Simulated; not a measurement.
TaAs2 in space group C2/m (No. 12; Ta on 4i, As on 4i, As on 4i) under volume change, PBEsol in a plane-wave PAW code, shape and atoms relaxed at each volume.

```tsv
V (Å³/atom)	E − E(relaxed) (meV/atom)	P (GPa)
16.051	76.4	16.76
16.581	32.1	10.26
17.110	7.6	4.72
17.639	0.0	0.00
18.168	6.8	-4.01
18.697	25.8	-7.42
```

### Question
What does a third-order Birch–Murnaghan fit give for V₀, B₀ and B′?

### Answer
V₀ = 17.64 Å³/atom, B₀ = 145 GPa, B′ = 4.3.

The workflow started from a Materials Project entry (that database holds measured and hypothetical structures alike); the Crystallography Open Database copy checked does not list it. Whether it is the stable phase at ambient conditions was not checked. Symmetry was held in the PBEsol relaxation; whether a distortion lowers the energy is not shown. No spin polarisation was allowed. Scalar-relativistic: spin–orbit coupling is off unless named, which matters more the heavier the elements.

Potentials: the later of the program's two PAW sets.
